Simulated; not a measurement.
Polymorphs of In, each relaxed with the unnamed program at the PBEsol level (PAW):

A: diamond (Fd-3m)
a = 6.566 Å, b = 6.566 Å, c = 6.566 Å, α = 90.00°, β = 90.00°, γ = 90.00°

```csv
atom,site,symmetry,x,y,z
In,8b,-43m,0.5000,0.5000,0.5000
```

B: body-centred tetragonal (I4/mmm)
a = 3.3734 Å, b = 3.3734 Å, c = 4.4924 Å, α = 90.00°, β = 90.00°, γ = 90.00°

| atom | site | symmetry | x | y | z |
|---|---|---|---|---|---|
| In | 2a | 4/mmm | 0.0000 | 0.0000 | 0.0000 |

Rank these by energy per atom at 0 K (lowest first), as PBEsol gives it.

B (+0 meV/atom), A (+402 meV/atom)

Typed or built starts, not in the databases checked: A. Not the usual ambient phase: A. Relaxed far from the usual cell of the phase: B. Unstable at this level: A. All cells were relaxed under the symmetry of their starts (and spin orders); stability against distortions was not tested throughout. Scalar-relativistic: spin–orbit coupling is off unless named, which matters more the heavier the elements.

Energies hold the estimated change up to a 700 eV cutoff; steps of a few meV lie near the error of the meshes.

Potentials: the earlier of the program's two PAW sets. The files were generated under PBE; for other functionals the program regenerates the frozen cores, and for LDA and PBEsol the local potential too.
